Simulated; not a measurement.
Hf2SiB2:
```yaml
crystal:
  lattice:
    - [3.14499, 0.00000, 0.00000]
    - [-1.57250, 2.72365, 0.00000]
    - [0.00000, 0.00000, 7.67033]
  atoms:
    - { symbol: Hf, position: [0.33333, 0.66667, 0.72133] }
    - { symbol: Hf, position: [0.33333, 0.66667, 0.27867] }
    - { symbol: Si, position: [0.00000, 0.00000, 0.00000] }
    - { symbol: B, position: [0.00000, 0.00000, 0.50000] }
    - { symbol: B, position: [0.66667, 0.33333, 0.50000] }
```

Relaxed with r²SCAN. Special points in fractions of this cell's reciprocal vectors: Γ (0.000, 0.000, 0.000); M (0.500, 0.000, 0.000); K (0.333, 0.333, 0.000); A (0.000, 0.000, 0.500); L (0.500, 0.000, 0.500); H (0.333, 0.333, 0.500).

List the band energies nearest the Fermi level at these points for the unnamed program at the r²SCAN with spin–orbit coupling level (PAW).

In eV from the Fermi level; about four levels below and three above (degenerate sets whole), none deeper than 8.9 eV; points with the same levels are listed once.

```json
[
 {"k": "Γ", "below": "-2.30 -2.30 -2.21 -2.21", "above": "1.19 1.19 1.19 1.19"},
 {"k": "M", "below": "-2.24 -2.24 -1.64 -1.64", "above": "1.70 1.70 2.57 2.57"},
 {"k": "K", "below": "-2.39 -2.31 -0.25 -0.05", "above": "2.05 2.14 2.16"},
 {"k": "A", "below": "-2.19 -2.19 -0.80 -0.80", "above": "0.99 0.99 1.05 1.05"},
 {"k": "L", "below": "-2.83 -2.83 -1.55 -1.55", "above": "1.03 1.03 1.54 1.54"},
 {"k": "H", "below": "-2.63 -2.50 -0.57 -0.33", "above": "3.36 3.41 3.70"}
]
```

Space group P-6m2. The start of the workflow was typed in or built on a structure type; neither database checked (COD, Materials Project) lists it. Whether it is the stable phase at ambient conditions was not checked. Symmetry was held in the r²SCAN relaxation; whether a distortion lowers the energy is not shown. No spin polarisation was allowed.

Potentials: the earlier of the program's two PAW sets. The files were generated under PBE; for other functionals the program regenerates the frozen cores, and for LDA and PBEsol the local potential too.
